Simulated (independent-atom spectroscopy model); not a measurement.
Calculated for a thin film: kinematic factor at the mean atomic weight, Rutherford cross section in the laboratory frame with L'Ecuyer screening, area = atoms × cross section. Energy loss, isotope splitting and nuclear resonances are left out, resolution is ideal, and atoms about as light as the ion give no peak. Conditions: 1.5 MeV ⁴He ions, scattering angle 170°.

Problem. Which composition gives this spectrum?

| energy (keV) | relative intensity |
| --- | --- |
| 1145 | 34.7 |
| 1357 | 100.0 |

In this model the signal per atom, relative to the largest, is 0.173 for the peak at 1145, 1.00 for the peak at 1357.

A. Tb₃Co
B. Tb₂Co₇
C. TbCo₅
D. TbCo₂

Solution. D. Assignments: 1145 Co, 1357 Tb. Intensity over signal per atom gives Co 34.7/0.173 ≈ 200, Tb 100.0/1.00 ≈ 100, in the ratio 2 : 1.
